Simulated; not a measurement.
## Property card for P2Pd

P₂Pd:
```yaml
crystal:
  lattice:
    - [3.46949, 2.94588, 0.00000]
    - [-3.46949, 2.94588, 0.00000]
    - [-3.11041, 0.00000, 5.02766]
  atoms:
    - { symbol: P, position: [0.30995, 0.93760, 0.33348] }
    - { symbol: P, position: [0.69005, 0.06240, 0.66652] }
    - { symbol: P, position: [0.93760, 0.30995, 0.16652] }
    - { symbol: P, position: [0.06240, 0.69005, 0.83348] }
    - { symbol: Pd, position: [0.00000, 0.50000, 0.50000] }
    - { symbol: Pd, position: [0.50000, 0.00000, 0.00000] }
```

Space group C2/c (No. 15); conventional cell a = 6.9390 Å, b = 5.8918 Å, c = 5.9120 Å, α = γ = 90.00°, β = 121.74°.

Method: PBE (plane waves, PAW). Geometry: relaxed at this level of theory. Other levels are named where they apply.

### Cell and energy

| Item | Result |
|---|---|
| Volume per atom | 17.13 Å³ |
| Density | 5.44 g/cm³ |
| Formation energy from the elements (no fitted shifts) | -0.47 eV/atom |

### Electronic structure

| Property | Value |
|---|---|
| Band gap | 0.35 eV (indirect) |
| Valence-band maximum | off the standard path, at k = (0.161, 0.214, 0.042) in fractions of the reciprocal vectors |
| Conduction-band minimum | off the standard path, at k = (0.264, -0.267, 0.333) in fractions of the reciprocal vectors |
| Smallest direct gap on the standard path | 0.74 eV |

The workflow started from a Materials Project entry (that database holds measured and hypothetical structures alike); the Crystallography Open Database copy checked does not list it. Its standing as an ambient phase is unchecked. The cell was relaxed with PBE under the symmetry of its start; whether a distortion lowers the energy is not shown. The run is not spin-polarised. The references are the lowest solids computed at this level, not always the standard phases. Scalar-relativistic: spin–orbit coupling is off unless named, which matters more the heavier the elements.

Potentials: the later of the program's two PAW sets.
